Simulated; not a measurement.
ScCuO₂ (R-3m), relaxed and computed with several functionals (plane waves, PAW).

```csv
functional,a (Å),c (Å),V (Å³/atom),gap (eV),ΔH_f (eV/atom),electron conductivity mass (mₑ)
PBE,3.244,17.145,13.02,2.24,-2.35,0.71
LDA,3.167,16.757,12.13,2.18,-2.49,0.61
PBEsol,3.202,16.933,12.53,2.19,-2.38,0.64
```

Standing as an ambient phase not checked: ScCuO2, R-3m (Sc on 3b, Cu on 3a, O on 6c). All cells were relaxed under the symmetry of their starts (and spin orders); stability against distortions was not tested throughout. Rows with no word on spin ran without spin polarisation.

Potentials: the later of the program's two PAW sets.

The program is a plane-wave DFT code.

Formation energies count from the lowest solids of the elements computed at the same level, not from gases.
